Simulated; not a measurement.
In LDA in a plane-wave PAW code, TaSe$_{2}$ in the CdI2 type structure (P-3m1) relaxes to a = 3.403 Å, c = 6.100 Å. Ta has 6 nearest neighbours from 2.57 Å (octahedral); Se has 3 nearest neighbours from 2.57 Å (trigonal pyramidal). Its formation energy from the elements is -0.82 eV/atom, with no fitted shifts.

Electronic character: metallic (no gap).

The bulk modulus is 43.6 GPa. The relaxed-ion elastic constants in GPa are C11 = 157, C12 = 29.8, C13 = 19.2, C14 = -8.3, C33 = 57.6, C44 = 22.2. The elastic constants imply a Debye temperature near 240 K. The highest mode at Γ lies at 270 cm⁻¹.

The workflow started from a Materials Project entry (that database holds measured and hypothetical structures alike); the Crystallography Open Database copy checked does not list it. COD files the formula under space group No. 2, 42, 166, 186, 194, so this cell is another polymorph or a model. Whether it is the stable phase at ambient conditions was not checked. The cell was relaxed with LDA under the symmetry of its start; of distortions, only those at the zone centre were tested. No spin polarisation was allowed. A crystal of weakly bound layers computed without a dispersion correction: the cell and the soft elastic constants depend strongly on that. With an odd number of electrons in the cell and no spin polarisation, the count alone makes it a metal. As this level gives no gap, shear constants depend on the k-mesh and smearing (Fermi–Dirac, 0.1 eV here). As this level gives no gap, phonon frequencies hold no LO–TO term and depend on the k-mesh and smearing (Fermi–Dirac, 0.1 eV here). The references are the lowest solids computed at this level, not always the standard phases. Spin–orbit coupling is left out wherever it is not named.

Potentials: the later of the program's two PAW sets.
